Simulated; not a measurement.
Input:

Nb (bcc, W type)

```cif
data_Nb2
_chemical_formula_sum 'Nb2'
_space_group_name_H-M_alt 'Im-3m'
_space_group_IT_number 229
_space_group_name_Hall '-I 4 2 3'
_cell_length_a 3.27223
_cell_length_b 3.27223
_cell_length_c 3.27223
_cell_angle_alpha 90.000
_cell_angle_beta 90.000
_cell_angle_gamma 90.000
loop_
_atom_site_label
_atom_site_type_symbol
_atom_site_symmetry_multiplicity
_atom_site_Wyckoff_symbol
_atom_site_fract_x
_atom_site_fract_y
_atom_site_fract_z
_atom_site_occupancy
Nb1 Nb 2 a 0.00000 0.00000 0.00000 1
```
(The calculation used a cell of 1 atom; values per cell refer to that cell.)

Equation-of-state scan: isotropic scaling of the cell above, V₀ being its volume. Symmetry pins the atoms to their sites.

Computed with PBEsol (plane waves to 420 eV, PAW, scalar-relativistic). k mesh 19×19×19 (Γ-centred), Fermi-Dirac smearing 0.05 eV. Energies are smeared free energies. Stress and pressure are positive under compression. Nb is run without spin polarisation. Nb was relaxed with its symmetry unable to fall. The relaxation of Nb began in P-1 and ended in this group. ΔE is measured from the relaxed starting cell.

The scan covers V/V₀ from 0.940 to 1.060 in 13 points.

### Question
What is ΔE at V/V₀ = 1.060?

### Answer
33 meV/atom.

### Question
What pressure does the cell carry at V/V₀ = 0.940?

### Answer
12.8 GPa.

### Question
What is ΔE at V/V₀ = 0.940?

### Answer
40 meV/atom.

(Under strain, the slope of the energy per volume gives the stress and its curvature an elastic modulus.)
